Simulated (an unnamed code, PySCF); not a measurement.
**Data sheet of AlCl (SMILES [Al][Cl])**

| quantity | value | level | conditions |
|---|---|---|---|
| dipole moment | 1.73 D | CAM-B3LYP/def2-TZVPD, PySCF | [1] |
| dipole moment | 1.52 D | PBE/def2-TZVPD, PySCF | [1] |
| dipole moment | 1.59 D | PBE0/def2-TZVPD, PySCF | [1] |
| dipole moment | 1.62 D | ωB97X/def2-TZVPD, PySCF | [1] |
| highest occupied level | -8.24 eV | CAM-B3LYP/def2-TZVPD, PySCF | [1] |
| highest occupied level | -6.09 eV | PBE/def2-TZVPD, PySCF | [1] |
| highest occupied level | -7.02 eV | PBE0/def2-TZVPD, PySCF | [1] |
| highest occupied level | -9.18 eV | ωB97X/def2-TZVPD, PySCF | [1] |
| mean static polarisability | 53.1 bohr³ | CAM-B3LYP/def2-TZVPD, PySCF | [1] |
| mean static polarisability | 55.1 bohr³ | PBE/def2-TZVPD, PySCF | [1] |
| mean static polarisability | 53.8 bohr³ | PBE0/def2-TZVPD, PySCF | [1] |
| mean static polarisability | 54.1 bohr³ | ωB97X/def2-TZVPD, PySCF | [1] |
| orbital gap | 7.54 eV | CAM-B3LYP/def2-TZVPD, PySCF | [1] |
| orbital gap | 3.69 eV | PBE/def2-TZVPD, PySCF | [1] |
| orbital gap | 5.34 eV | PBE0/def2-TZVPD, PySCF | [1] |
| orbital gap | 9.36 eV | ωB97X/def2-TZVPD, PySCF | [1] |
| atomisation energy | 122.5 kcal/mol | CCSD(T)/CBS(cc-pV(Q+d)Z,cc-pV(5+d)Z) + [CCSDT(Q) - CCSD(T)]/cc-pV(5+d)Z + [CCSDTQ - CCSDT(Q)]/cc-pV(D+d)Z + core + X2C, the unnamed code | [2] |
| atomisation energy De | 512.7 kJ/mol | CCSD(T)/CBS(cc-pV(Q+d)Z,cc-pV(5+d)Z), the unnamed code | [3] |
| vertical electron affinity (to the doublet; negative means unbound) | 0.11 eV | CCSD(T)/CBS(aug-cc-pV(T+d)Z,aug-cc-pV(Q+d)Z), the unnamed code | [3] |
| vertical ionisation energy (to the doublet) | 9.41 eV | CCSD(T)/CBS(aug-cc-pV(T+d)Z,aug-cc-pV(Q+d)Z), the unnamed code | [3] |

[1] gas phase, geometry PBE0-D3(BJ)/def2-TZVPD. [2] electronic, to ground-state atoms. No spin-orbit coupling. [3] geometry B3LYP-D3(BJ)/def2-TZVP (unnamed code). Frozen core, no spin-orbit coupling.

Each value carries the errors of the level beside it; levels differ from row to row.
